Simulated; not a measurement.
Q: SiO2 in space group P4_32_12 (No. 96; Si on 4a, O on 8b) is relaxed with the unnamed program at the PBEsol level (PAW). What lattice parameters of the conventional cell result?

A: a = 5.031 Å, c = 7.014 Å.

Q: Give the free coordinates with the occupied sites.

A: In one choice of origin and axes:

| atom | site | symmetry | x | y | z |
|---|---|---|---|---|---|
| Si | 4a | ..2 | 0.2023 | 0.2023 | 0.0000 |
| O | 8b | 1 | 0.3989 | 0.2603 | 0.1779 |

Q: Is it a metal or does it have a gap at this level?

A: A gap of 5.57 eV, direct.

The workflow started from a Materials Project entry (that database holds measured and hypothetical structures alike); the Crystallography Open Database files this formula in space group No. 96, but the cells were not matched. It is not the phase usual at ambient conditions (space group No. 92, 152, 154). Symmetry was held in the PBEsol relaxation; its stability against distortions is not shown here.

Potentials: the later of the program's two PAW sets.
